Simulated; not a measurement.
The relaxed structure here is a generated cell of Hf2Si: the first start was made by a random draw of sites in a space group, and the end was not matched to a known phase here, so it may be hypothetical.

The end point of a relaxation of Hf2Si. All values below come from r2SCAN (plane waves to 500 eV, PAW, scalar-relativistic).

```
CELL_PARAMETERS angstrom
      2.43272     1.40453     2.87063
     -2.43272     1.40453     2.87063
      0.00000    -2.80906     2.87063
ATOMIC_POSITIONS crystal
  Hf 0.19868 0.19868 0.19868
  Hf 0.80132 0.80132 0.80132
  Si 0.50000 0.50000 0.50000
```

Question: Find the space group and the Wyckoff positions (tolerance 0.01 Å).

Answer: Space group R-3m, hexagonal axes (No. 166); a = 4.865 Å, b = 4.865 Å, c = 8.612 Å, α = 90.00°, β = 90.00°, γ = 120.00°

| atom | site | symmetry | x | y | z |
|---|---|---|---|---|---|
| Hf | 6c | 3m | 0.0000 | 0.0000 | 0.1987 |
| Si | 3b | -3m | 0.0000 | 0.0000 | 0.5000 |

Question: Give the shortest distances between elements (the closest pairs, up to four, under 3.6 Å).

Answer: Hf–Si 2.59 Å; Hf–Hf 2.86 Å.

```yaml
volume_per_atom: 19.62 Å³
band_gap: no gap (metallic)
Density of states at the Fermi level: about 1.1 states/eV/atom (0.05 eV Fermi–Dirac broadening, 12×12×12 k-mesh)
```

No spin polarisation in the result.

The run could not lose the symmetry of its start; a randomly shaken copy of 6 atoms returns to this structure.
